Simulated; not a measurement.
Input:

Input:
```yaml
crystal:
  lattice:
    - [-1.4878789016, 1.4878789016, 1.4878789016]
    - [1.4878789016, -1.4878789016, 1.4878789016]
    - [1.4878789016, 1.4878789016, -1.4878789016]
  atoms:
    - { symbol: V, position: [0.0, 0.0, 0.0] }
kpoints:
  mp_grid: { grid: [19, 19, 19] }
  band_path:
    path:
      - [[0.0, 0.0, 0.0], [0.5, -0.5, 0.5], [0.0, 0.0, 0.5], [0.0, 0.0, 0.0], [0.25, 0.25, 0.25], [0.5, -0.5, 0.5]]  # Γ-H-N-Γ-P-H
      - [[0.25, 0.25, 0.25], [0.0, 0.0, 0.5]]  # P-N
    npoints: 18
hamiltonian:
  xc: r2scan
  dispersion: d4
  pseudopotentials: { kind: paw }
scf:
  n_extra_bands: 8
  convergence: { dr2_threshold: 0.0000000001 }
  occupations: { method: gaussian, width: 0.1 }
checkpoint: { write: metal.run }
output:
  forces: true
  stress: true
  eigenvalues: true
  cutoff_correction: 700 eV
  dos:
    e_range: [-15.0, 12.0]
    de: 0.05
    nscf_kmesh: { grid: [29, 29, 29] }
    projected: { site_lists: { cell: [V] } }
```

Output (shortened):

```
Pseudopotential: V, paw, valence charge 13
Functional definition: r2SCAN
Crystal: 1 atoms, lattice volume = 13.175 Å³
Basis set: ecut = 500 eV, 321 PW (Γ), exchange–correlation on 80×80×80 points (64 copies of the dense FFT grid, shifted against one another)
Bands: 15, of which v1, the nominal top of the filled ones, is band 7 counted from 1 (6 counted from 0)
Symmetry: 48 space group operations
Space group: Im-3m (ITA 229), of the structure as read, at distance tolerance 2.4e-5 Å
k-points: 220 of 6859
SCF iter   1: F=—  HF=-2917.152152 eV  |F-HF|=—  |Δ(HF+E_count)|=         —  Δρ=1.74e-2  dr2=2.92e-2  dr2_τ=2.06e-2  ethr=1.77e-3  ⟨swp⟩=5.0  Hψ=15393  notcnv=0
preconditioner: auto → none
SCF iter   2: F=—  HF=-2917.180915 eV  |F-HF|=—  |Δ(HF+E_count)|=   2.88e-2  Δρ=7.83e-3  dr2=5.54e-3  dr2_τ=4.52e-4  ethr=2.24e-4  ⟨swp⟩=2.9  Hψ=7509  notcnv=0  defer=498
SCF iter   3: F=—  HF=-2917.179659 eV  |F-HF|=—  |Δ(HF+E_count)|=   1.26e-3  Δρ=2.45e-3  dr2=2.84e-4  dr2_τ=5.55e-5  ethr=4.26e-5  ⟨swp⟩=2.8  Hψ=4969  notcnv=0  defer=498
SCF iter   4: F=—  HF=-2917.180113 eV  |F-HF|=—  |Δ(HF+E_count)|=   4.54e-4  Δρ=2.99e-4  dr2=4.74e-6  dr2_τ=1.50e-6  ethr=2.18e-6  ⟨swp⟩=3.0  Hψ=4276  notcnv=0  defer=498
SCF iter   5: F=—  HF=-2917.180118 eV  |F-HF|=—  |Δ(HF+E_count)|=   5.14e-6  Δρ=7.75e-5  dr2=2.65e-7  dr2_τ=3.11e-8  ethr=3.65e-8  ⟨swp⟩=3.0  Hψ=4282  notcnv=0  defer=498
SCF iter   6: F=—  HF=-2917.180122 eV  |F-HF|=—  |Δ(HF+E_count)|=   3.61e-6  Δρ=1.18e-5  dr2=1.12e-8  dr2_τ=9.83e-10  ethr=2.04e-9  ⟨swp⟩=2.0  Hψ=4223  notcnv=0  defer=498
SCF iter   7: F=—  HF=-2917.180122 eV  |F-HF|=—  |Δ(HF+E_count)|=   9.09e-9  Δρ=2.10e-6  dr2=3.18e-10  dr2_τ=2.33e-11  ethr=8.64e-11  ⟨swp⟩=2.9  Hψ=4292  notcnv=0  defer=498
SCF iter   8: F=-2917.180122 eV  HF=-2917.180122 eV  |F-HF|=1.82e-12  |Δ(HF+E_count)|=  3.06e-10  Δρ=8.31e-8  dr2=5.82e-13  dr2_τ=1.04e-13  ethr=1.00e-12  ⟨swp⟩=7.0  Hψ=11347  notcnv=0
SCF 1 converged in 8 iterations: F = -2917.180122 eV  dr2 = 5.82e-13
NSCF: frozen V_eff on 110 k-points
NSCF: frozen V_eff on 680 k-points
SCF converged after 8 iterations
Free energy (F): -2917.180122 eV
Harris-Foulkes:  -2917.180122 eV  (|F-HF|=1.82e-12)
Internal energy: -2917.171873 eV  (E = F + TS)
E sigma→0 (E₀):  -2917.175998 eV
Entropy (-TS):   -0.008249 eV (-8.249 meV/atom)
Estimated correction to a cutoff of 700 eV: -0.001513 eV
Fermi energy:    16.888395 eV
--- Per-component energies (eV) ---
  E_band       = -154.170075
  E_kinetic    = 336.981409
  E_local      = -875.283855  (includes V_loc(G=0)·N_el)
  E_nonlocal   = -45.695468
  E_hartree    = 403.444679
  E_xc         = -126.892708
  E_vxc        = -184.759744  (∫ρ·V_xc dr)
  E_paw        = -1121.288162  (= ΣΔE_a)
  E_vpaw       = -204.679962  (= ΣTr[D̂ρ^β])
  E_aug_tail   = 0.000182  (compensation charges beyond the density's cutoff)
  E_vtau       = 12.377975  (kinetic-family band-sum trace: ∫τ·v_τ [+ j·A + Jᵃ·Aᵃ] dr)
  E_ewald      = -1488.061372
  E_disp       = -0.110797  (pairwise vdW)
  E_core_change = -0.265781  (= ΣΔE_core)
  E_smearing   = -0.008249  (= −TS)
  E_closure    =  0.000000  (closes the sum)
  Σ components = -2917.180122   (vs F -2917.180122, Δ=0.00e0)
  [band-id]    e_kinetic+e_local+e_nonlocal+2·e_hartree+e_vxc+e_vpaw+e_augmentation_tail+e_vtau = -154.170105   (vs E_band -154.170075, Δ=-3.07e-5)
--- Forces (eV/Å), atoms counted from 1 ---
  atom   1  V      0.00000000     0.00000000     0.00000000
  max |Σ_I F_I| component: 0.0 eV/Å
--- Stress (GPa, compression-positive) ---
       -0.009003       0.000000       0.000000
        0.000000      -0.009003       0.000000
        0.000000       0.000000      -0.009003
  P = ⅓ Tr σ = -0.0090 GPa (-0.090 kbar)
--- Band table (eV; the first three rows and the last of 220) ---
  k-point 0: bands = ["-49.4070", "-21.5025", "-21.5025", "-21.5025", "9.7869", "17.3780", "17.3780", "17.3780", "19.6140", "19.6140", "38.4194", "38.4194", "38.4194", "45.7424", "45.7424"]
  k-point 1: bands = ["-49.4011", "-21.5310", "-21.5111", "-21.5027", "9.9069", "17.3256", "17.3664", "17.4630", "19.5519", "19.6171", "38.1963", "38.4009", "38.5200", "45.4008", "46.0263"]
  k-point 2: bands = ["-49.3840", "-21.6130", "-21.5357", "-21.5034", "10.2579", "17.1768", "17.3167", "17.7133", "19.4035", "19.6281", "37.5460", "38.2680", "38.8029", "44.8238", "46.6389"]
  k-point 219: bands = ["-49.0355", "-22.1801", "-22.1745", "-22.1745", "13.7108", "13.7123", "20.7840", "20.7840", "20.8526", "27.5227", "27.9457", "27.9457", "34.5842", "34.7443", "40.8406"]
```

Cost: very roughly 14 core-seconds on shared cores.

Symmetry was held in the r²SCAN+D4 relaxation. The run is not spin-polarised. The pairwise dispersion correction was not fitted to metals.

Potentials: the later of the program's two PAW sets.

The program is a plane-wave DFT code.
